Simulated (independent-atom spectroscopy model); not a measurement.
Calculated: angle-resolved photoelectron peak ratio of a uniform film on a substrate, with effective attenuation lengths from TPP-2M inelastic mean free paths (nominal band gaps) corrected for elastic scattering by the single-scattering albedo, Dirac-Hartree-Slater cross sections, magic-angle geometry in the dipole approximation. Angles are from the surface normal. Film Sc (2.9 g/cm³) on GaAs (5.32 g/cm³), photon energy 9251.7 eV, peaks Sc 1s (film) and As 2s (substrate).

Attenuation lengths: 8.73 nm for the film peak in the film, 13.4 nm for the substrate peak in the film and 11.0 nm in the substrate.

Q: The model is R = R∞·[1 − exp(−d/(L_f cos θ))]/exp(−d/(L_s cos θ)), with L_f and L_s the lengths of the film and substrate peaks in the film, and R∞ = 4.409 the ratio of the two bulk signals. How thick is the film?

```
emission angle (°)  film/substrate ratio
                 0                 0.203
                10                 0.207
                20                 0.217
                30                 0.235
                40                 0.266
                45                 0.289
                50                 0.318
                55                 0.357
```

A: d = 0.40 nm. At normal emission 1 − exp(−d/L_f) = 0.0448 and exp(−d/L_s) = 0.971, which gives R ≈ 0.203.
